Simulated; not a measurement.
Question: C in space group R-3m (No. 166; C on 6c, C on 6c) is relaxed with plane-wave PAW PBE+D3(BJ). What lattice parameters of the conventional cell result?

Answer: a = 2.465 Å, c = 20.879 Å.

Question: Give the free coordinates with the occupied sites.

Answer: In one choice of origin and axes:

```csv
atom,site,symmetry,x,y,z
C,6c,3m,0.0000,0.0000,0.0810
C,6c,3m,0.0000,0.0000,0.2524
```

Question: Is it a metal or does it have a gap at this level?

Answer: No gap at this level.

The first step of the workflow began from a Materials Project structure, measured or hypothetical; the Crystallography Open Database files this formula in space group No. 166, but the cells were not matched. It is not the phase usual at ambient conditions (space group No. 194, 227). The cell was relaxed with PBE+D3(BJ) under the symmetry of its start; whether a distortion lowers the energy is not shown.

Potentials: the later of the program's two PAW sets.
